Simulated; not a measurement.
Al3Ni2 (La2O3 or Ni2Al3 type), relaxed with LDA (plane waves, PAW): a = b = 3.965 Å, c = 4.808 Å, α = β = 90.00°, γ = 120.00°.

```
Property                              Result
------------------------------------  ------
ΔH_f (eV/atom)                         -0.66
B₀ by P(V) fit (GPa)                     152
highest Γ mode, no LO–TO term (cm⁻¹)     392
```

The same phase is relaxed and computed with r²SCAN in the same code. What are the cell and these values now?

a = b = 4.008 Å, c = 4.858 Å, α = β = 90.00°, γ = 120.00°.

ΔH_f (eV/atom): -0.64
B₀ by P(V) fit (GPa): 145
highest Γ mode, no LO–TO term (cm⁻¹): 389

Standing as an ambient phase not checked: Al3Ni2, La2O3 or Ni2Al3 type. All cells were relaxed under the symmetry of their starts (and spin orders); stability against distortions was not tested throughout. Rows with no word on spin ran without spin polarisation.

Potentials: the later of the program's two PAW sets.

The program is a plane-wave DFT code.

Formation energies count from the lowest solids of the elements computed at the same level, not from gases.
